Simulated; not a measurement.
Crystals of one space group, with the same sites and like axis ratios (I4/mcm), relaxed and computed with PBE in a plane-wave PAW code.

```json
[
 {"crystal": "TiGe2", "a (Å)": "6.435", "V (Å³/atom)": "18.97", "ΔH_f (eV/atom)": "-0.22", "spin order and moments (μB)": "not spin-polarised"},
 {"crystal": "NiGe2", "a (Å)": "5.888", "V (Å³/atom)": "14.87", "ΔH_f (eV/atom)": "-0.10", "spin order and moments (μB)": "moments vanished"},
 {"crystal": "Ge2Pd", "a (Å)": "6.117", "V (Å³/atom)": "17.31", "ΔH_f (eV/atom)": "-0.18", "spin order and moments (μB)": "not spin-polarised"},
 {"crystal": "TaSi2", "a (Å)": "6.112", "V (Å³/atom)": "16.87", "ΔH_f (eV/atom)": "0.03", "spin order and moments (μB)": "not spin-polarised"},
 {"crystal": "TaGe2", "a (Å)": "…", "V (Å³/atom)": "…", "ΔH_f (eV/atom)": "…", "spin order and moments (μB)": "not spin-polarised"},
 {"crystal": "Ge2W", "a (Å)": "6.212", "V (Å³/atom)": "16.96", "ΔH_f (eV/atom)": "0.12", "spin order and moments (μB)": "not spin-polarised"},
 {"crystal": "Ge2Pt", "a (Å)": "6.130", "V (Å³/atom)": "17.51", "ΔH_f (eV/atom)": "-0.18", "spin order and moments (μB)": "not spin-polarised"}
]
```

Task: Some entries are withheld; supply them.

Result: 
- TaGe2, a (Å): 6.356
- TaGe2, V (Å³/atom): 18.31
- TaGe2, ΔH_f (eV/atom): 0.00

Constructed cells (a structure type filled with these elements, in neither database checked): TiGe2, I4/mcm (Ge on 8h, Ti on 4a); NiGe2, I4/mcm (Ge on 8h, Ni on 4a); Ge2Pd, I4/mcm (Ge on 8h, Pd on 4a); TaSi2, I4/mcm (Si on 8h, Ta on 4a); TaGe2, I4/mcm (Ge on 8h, Ta on 4a); Ge2W, I4/mcm (Ge on 8h, W on 4a); Ge2Pt, I4/mcm (Ge on 8h, Pt on 4a). Began spin-polarised and lost the moments: NiGe2, I4/mcm (Ge on 8h, Ni on 4a). All cells were relaxed under the symmetry of their starts (and spin orders); stability against distortions was not tested throughout. Rows with no word on spin ran without spin polarisation. Scalar-relativistic: spin–orbit coupling is off unless named, which matters more the heavier the elements.

Potentials: the later of the program's two PAW sets.

Formation energies count from the lowest solids of the elements computed at the same level, not from gases.
